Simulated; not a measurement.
The relaxed structure here is a generated cell of MgB2: the first start was made by a random draw of sites in a space group, and the end was not matched to a known phase here, so it may be hypothetical. Known forms of MgB2 include space group No. 191.

The end point of a relaxation of MgB₂. These are PBEsol (plane waves to 420 eV, PAW, scalar-relativistic) values and carry that method's errors.

```xyz
3
Lattice="0.0000 2.6814 3.7488 1.5501 0.0000 3.7488 1.5501 2.6814 0.0000" Properties=species:S:1:pos:R:3 pbc="T T T"
B      1.5501     1.7939     4.0317
B      1.5501     3.5689     4.0317
Mg     1.5501     2.6814     6.2139
```

Problem. Find the space group and the Wyckoff positions (tolerance 0.01 Å).

Solution. Space group Fmm2 (No. 42); a = 3.100 Å, b = 5.363 Å, c = 7.498 Å, α = β = γ = 90.00°

```
atom  site  symmetry       x       y       z
----  ----  --------  ------  ------  ------
B       8c       m..  0.0000  0.1655  0.4623
Mg      4a       mm2  0.0000  0.0000  0.1712
```

Problem. Give the shortest distances between elements (the closest pairs, up to four, under 3.6 Å).

Solution. B–B 1.77 Å; B–Mg 2.36 Å; Mg–Mg 3.10 Å.

* **Volume per atom**: 10.39 Å³
* **Band gap**: no gap (metallic)
* **Density of states at the Fermi level**: about 0.21 states/eV/atom (0.05 eV Fermi–Dirac broadening, 18×18×18 k-mesh)

No spin polarisation in the result.

The run could not lose the symmetry of its start: the end is stationary, and may be a saddle point rather than a minimum.
